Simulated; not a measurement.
Pd:
```xyz
2
Lattice="2.7494 0.0000 0.0000 -1.3747 2.3810 0.0000 0.0000 0.0000 4.5930" Properties=species:S:1:pos:R:3 pbc="T T T"
Pd     1.3747     0.7937     3.4447
Pd     0.0000     1.5874     1.1482
```
The run started spin-polarised and ended ferromagnetic.

Relaxed with r²SCAN.

Problem. Map the spin density (μB/Å³) on the plane through (0.667, 0.333, 0.750) spanned by u = [1, 1, 0] and v = [1, -1, 0] in lattice vectors, from r²SCAN in a plane-wave PAW code.

Solution. x is the fraction of u, y of v (the angle between them is 90°; rows are the nearest grid lines); atoms in the plane: Pd at (0.00, 0.00), Pd at (0.50, 0.50).
```
|@@@#=.     .=#@@@|
|@@@#=.     .=#@@@|
|@@#+:.     .:+#@@|
|**=:.       .:=**|
|::..         ..::|
|                 |
|                 |
|                 |
|     ..:::..     |
|    .:=+*+=:.    |
|   .:+#%@%#+:.   |
|   .=#@@@@@#=.   |
|   .=#@@@@@#=.   |
|   .:+#@@@#+:.   |
|    .:=***=:.    |
|     ..:::..     |
|                 |
|                 |
|                 |
|::..         ..::|
|*+=:.       .:=+*|
|@%#+:.     .:+#%@|
|@@@#=.     .=#@@@|
|@@@#=.     .=#@@@|
```
Scale: ten equal steps from -0.005 (start of ' ') to 0.345 (end of '@'), in the order ' .:-=+*#%@'; x runs from 0.000 to 1.00, y from 0.000 (bottom) to 1.00 (top).

The density is the valence pseudo-density with augmentation charge, so density and ELF within about 1 Å of a nucleus are not all-electron values.

Space group P6_3/mmc (hcp (Mg type)). The first step of the workflow began from a Materials Project structure, measured or hypothetical; the Crystallography Open Database copy checked does not list it. It is not the phase usual at ambient conditions (space group No. 225). The cell was relaxed with r²SCAN under the symmetry of its start; its stability against distortions is not shown here. Magnetic state: ferromagnetic, the only order run, not a proven ground state. Other orbital occupations within this spin state were not tried.

Potentials: the later of the program's two PAW sets.
